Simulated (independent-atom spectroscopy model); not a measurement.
# X-ray reflectivity of C / Si

Simulated: specular X-ray reflectivity by Parratt recursion with Névot-Croce roughness and Henke factors; no beam divergence or background; θ is the grazing angle of incidence, not 2θ. Photon energy 10000 eV; layers from the top.

```csv
layer,density (g/cm³),thickness (nm),roughness of its top (nm)
C,1.89,3.08,0.56
Si,2.33,substrate,0.28
```

(θ (°), log₁₀ R): (0.100, 0.00), (0.150, -0.01), (0.200, -0.86), (0.250, -1.59), (0.300, -2.08), (0.350, -2.48), (0.400, -2.83), (0.450, -3.15), (0.500, -3.44), (0.550, -3.69), (0.600, -3.91), (0.650, -4.07), (0.700, -4.19), (0.750, -4.28), (0.800, -4.35), (0.850, -4.41), (0.900, -4.47), (0.950, -4.53), (1.000, -4.61), (1.050, -4.69), (1.100, -4.78), (1.150, -4.88), (1.200, -5.00), (1.250, -5.12), (1.300, -5.26), (1.350, -5.41), (1.400, -5.58), (1.450, -5.78), (1.500, -5.99), (1.550, -6.25), (1.600, -6.55), (1.650, -6.91), (1.700, -7.39), (1.750, -7.88), (1.800, -7.79), (1.850, -7.47), (1.900, -7.25), (1.950, -7.12), (2.000, -7.05), (2.050, -7.02), (2.100, -7.01), (2.150, -7.03), (2.200, -7.08), (2.250, -7.13), (2.300, -7.21), (2.350, -7.30), (2.400, -7.40), (2.450, -7.51), (2.500, -7.64), (2.550, -7.77), (2.600, -7.91), (2.650, -8.05), (2.700, -8.18), (2.750, -8.30), (2.800, -8.40), (2.850, -8.47), (2.900, -8.52), (2.950, -8.55), (3.000, -8.58), (3.050, -8.60)

The reflectivity stays below one half from 0.2° on. Away from its ends the grid shows 1 minimum deeper than 0.02 in log₁₀ R, and log₁₀ R is -8.6 at 3.05°.
